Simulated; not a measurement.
According to the unnamed program at the PBE level (PAW), NbO in the cubic phase (Pm-3m; Nb on 3c, O on 3d) relaxes to a = 4.234 Å. Nb has 4 nearest neighbours from 2.12 Å (square planar); O has 4 nearest neighbours from 2.12 Å (square planar). Against the elements it lies at -2.00 eV/atom, with no fitted shifts.

Electronic character: metallic (no gap).

The bulk modulus is 242 GPa.

The workflow started from an entry of the Crystallography Open Database (COD), which files this formula under 3 space groups. Its standing as an ambient phase is unchecked. The cell was relaxed with PBE under the symmetry of its start; whether a distortion lowers the energy is not shown. The run is not spin-polarised. With an odd number of electrons in the cell and no spin polarisation, the count alone makes it a metal. The references are the lowest solids computed at this level, not always the standard phases (solids in place of the gases). Scalar-relativistic: spin–orbit coupling is off unless named, which matters more the heavier the elements.

Potentials: the later of the program's two PAW sets.
